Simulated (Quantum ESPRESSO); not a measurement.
```xyz
6
Lattice="-2.7796 2.7796 4.3370 2.7796 -2.7796 4.3370 2.7796 2.7796 -4.3370" Properties=species:S:1:pos:R:3 pbc="T T T"
Si     0.0000     2.7796     2.1685
Si     0.0000     0.0000     0.0000
S      1.3898     1.2064    -1.0842
S      1.2064     4.1694     1.0842
S      1.3898     1.5732     3.2527
S      1.5732    -1.3898     5.4212
```
The cell comes from the Materials Project (a computed structure). It is SiS2 in I-42d; whether this form has been observed was not checked. Stability against distortions was not tested. Forces on the atoms reach 0.22 eV/Å at this level.

A lattice sum over point charges, one formal value an element (Si +4, S -2), with no Sternheimer factor, costs far less than a self-consistent run. Taken along the main axis of each site's self-consistent tensor, it gives:

```json
[
 {"site": "Si (atoms 1, 2)", "V along that axis, point charges (a.u.)": "0.024"}
]
```

**Question.** How do the values of a PBE PAW density (pw.x of a modified build of Quantum ESPRESSO, JTH datasets) with the all-electron reconstruction of Petrilli and co-workers compare?

**Answer.** 
```
site  Vzz, PAW (a.u.)  PAW over point charges
----  ---------------  ----------------------
Si              0.076                     3.1
```
  Cores are frozen. Against all-electron runs on small test molecules, this scheme's |Vzz| missed by −6 % on Si, −3 % on S.
